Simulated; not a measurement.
Polymorphs of CaTiO3, each relaxed with DFT-PBE with PAW potentials:

A: cubic perovskite (Pm-3m)
a = b = c = 3.882 Å, α = β = γ = 90.00°

| atom | site | symmetry | x | y | z |
|---|---|---|---|---|---|
| Ca | 1a | m-3m | 0.0000 | 0.0000 | 0.0000 |
| Ti | 1b | m-3m | 0.5000 | 0.5000 | 0.5000 |
| O | 3c | 4/mm.m | 0.0000 | 0.5000 | 0.5000 |

B: R3c
a = b = 5.458 Å, c = 13.601 Å, α = β = 90.00°, γ = 120.00°

```csv
atom,site,symmetry,x,y,z
Ca,6a,3.,0.0000,0.0000,0.2788
Ti,6a,3.,0.0000,0.0000,0.0178
O,18b,1,0.0957,0.3361,0.0846
```

Order them by energy per atom at 0 K (lowest first) at the level PBE.

B (+0 meV/atom), A (+60 meV/atom)

Give each one's gap.

A 1.89 eV; B 2.99 eV.

Typed or built starts, not in the databases checked: B. Standing as an ambient phase not checked: A. Began spin-polarised and lost the moments: B. Unstable at this level: A. All cells were relaxed under the symmetry of their starts (and spin orders); stability against distortions was not tested throughout. Rows with no word on spin ran without spin polarisation.

Energies hold the estimated change up to a 700 eV cutoff; steps of a few meV lie near the error of the meshes.

Potentials: the later of the program's two PAW sets.
